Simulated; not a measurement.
RuBr₂: collinear spin orders tried at one geometry (relaxed with PBE), each a single point on a coarse k-mesh and not all checked for lower states; arrows give the direction of each atom's spin.

A (↑ ↑ ↑ ↓ ↓ ↓):
```yaml
crystal:
  lattice:
    - [3.64355, 0.00000, 0.00000]
    - [0.00000, 6.31081, 0.00000]
    - [0.00000, 0.00000, 33.00000]
  atoms:
    - { symbol: Br, position: [0.50000, 0.16667, 0.44732] }
    - { symbol: Ru, position: [0.00000, 0.00000, 0.50000] }
    - { symbol: Br, position: [0.50000, 0.16667, 0.55268] }
    - { symbol: Br, position: [0.00000, 0.66667, 0.44732] }
    - { symbol: Ru, position: [0.50000, 0.50000, 0.50000] }
    - { symbol: Br, position: [0.00000, 0.66667, 0.55268] }
```

B (↑ ↑ ↑):
```yaml
crystal:
  lattice:
    - [3.64355, 0.00000, 0.00000]
    - [-1.82177, 3.15540, 0.00000]
    - [0.00000, 0.00000, 33.00000]
  atoms:
    - { symbol: Br, position: [0.33333, 0.66667, 0.44732] }
    - { symbol: Ru, position: [0.00000, 0.00000, 0.50000] }
    - { symbol: Br, position: [0.33333, 0.66667, 0.55268] }
```

Q: Rank these by energy (lowest first), as DFT-PBE with PAW potentials gives it.

A: B (0 meV/atom), A (85 meV/atom)

Space group P-6m2 (1H MX2-type). The layer was typed in or built on a layer type; whether it exists free-standing was not checked. The cell was relaxed with PBE under the symmetry of its start; its stability against distortions is not shown here. The runs shown start from the spins given; the last run of the workflow is ferromagnetic, chosen from 2 collinear starts compared on coarse meshes (ties went to the first, and starts can fall back to one state), not a proven ground state. No Hubbard U is applied.

Potentials: the later of the program's two PAW sets.
